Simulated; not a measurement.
In r²SCAN (plane waves, PAW), C in the cubic phase (Fd-3m; C on 8b, C on 32e, C on 96g) relaxes to a = 9.611 Å. C on 8b has 4 nearest neighbours from 1.52 Å (tetrahedral); C on 32e has 4 nearest neighbours from 1.52 Å (tetrahedral); C on 96g has 4 nearest neighbours from 1.54 Å (tetrahedral).

The Kohn–Sham gap is 3.96 eV (smallest direct gap 3.99 eV). The valence maximum lies at L and the conduction minimum at Γ. HSE06 on the same cell gives 4.98 eV. The hole mass is 0.50, 0.50, 2.8 mₑ (principal values).

The bulk modulus is 386 GPa. The relaxed-ion elastic constants in GPa are C11 = 975, C12 = 91.7, C44 = 443. The elastic constants imply a Debye temperature near 2090 K.

The start of the workflow was typed in or built on a structure type. Its sites differ from those of the usual phase in this space group: another stacking or structure type. The cell was relaxed with r²SCAN under the symmetry of its start; whether a distortion lowers the energy is not shown.

Potentials: the later of the program's two PAW sets.
